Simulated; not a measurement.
The relaxed structure here is a generated cell of WSe2: the first start was made by a random draw of sites in a space group, and the end was not matched to a known phase here, so it may be hypothetical. Known forms of WSe2 include space group No. 194.

A relaxed structure of WSe$_{2}$. All values below come from r2SCAN (plane waves to 500 eV, PAW, scalar-relativistic).

```xyz
6
Lattice="5.4073 0.0000 0.0000 0.0000 5.4073 0.0000 0.0000 0.0000 5.4073" Properties=species:S:1:pos:R:3 pbc="T T T"
Se     1.3518     1.3518     1.3518
Se     4.0554     4.0554     1.3518
Se     4.0554     1.3518     4.0554
Se     1.3518     4.0554     4.0554
W      2.7036     2.7036     2.7036
W      0.0000     0.0000     0.0000
```

Determine the symmetry and give the standard cell with its independent sites.

Space group Pn-3m, origin choice 1 (No. 224); a = 5.4073 Å, b = 5.4073 Å, c = 5.4073 Å, α = 90.00°, β = 90.00°, γ = 90.00°

| atom | site | symmetry | x | y | z |
|---|---|---|---|---|---|
| Se | 4b | .-3m | 0.2500 | 0.2500 | 0.2500 |
| W | 2a | -43m | 0.0000 | 0.0000 | 0.0000 |

This is the AFLOW prototype A2B_cP6_224_b_a (C3, as in Cu2O).

Give the shortest distances between elements (the closest pairs, up to four, under 3.6 Å).

Se–W 2.34 Å.

```json
{
 "volume_per_atom": "26.35 Å³",
 "density": "7.18 g/cm³",
 "band_gap": "no gap (metallic)",
 "Density of states at the Fermi level": "about 0.65 states/eV/atom (0.05 eV Fermi–Dirac broadening, 9×9×9 k-mesh)"
}
```

The run was not spin-polarised, so magnetic order was not tested.

The run could not lose the symmetry of its start, so the end can be a saddle point.
